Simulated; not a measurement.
Ti2GaC in space group P6_3/mmc (No. 194; Ti on 4f, Ga on 2d, C on 2a), PBE in a plane-wave PAW code, all energies at zero smearing, with the estimated change up to a 700 eV cutoff added, with one set of potentials and settings (totals compare only within such a set). Cell of 8 atoms (4 Ti, 2 Ga, 2 C): -18072.813 eV.

| element | reference phase | E (eV/atom) |
|---|---|---|
| Ti | P6/mmm, 3 atoms in the cell | -2499.6763 |
| Ga | Cmce, 4 atoms in the cell | -3783.0259 |
| C | P6_3/mmc, 4 atoms in the cell | -250.9463 |

Formation energy per atom, worked out: (-18072.813 − 4×(-2499.6763) − 2×(-3783.0259) − 2×(-250.9463))/8 = -0.770 eV/atom (-74 kJ per mol of atoms), at 0 K, without zero-point energy or fitted corrections.

The workflow started from a Materials Project entry (that database holds measured and hypothetical structures alike); the Crystallography Open Database copy checked does not list it. Its standing as an ambient phase is unchecked. The cell was relaxed with PBE under the symmetry of its start; its stability against distortions is not shown here. No spin polarisation was allowed. The references are the lowest solids computed at this level, not always the standard phases.

Potentials: the earlier of the program's two PAW sets.
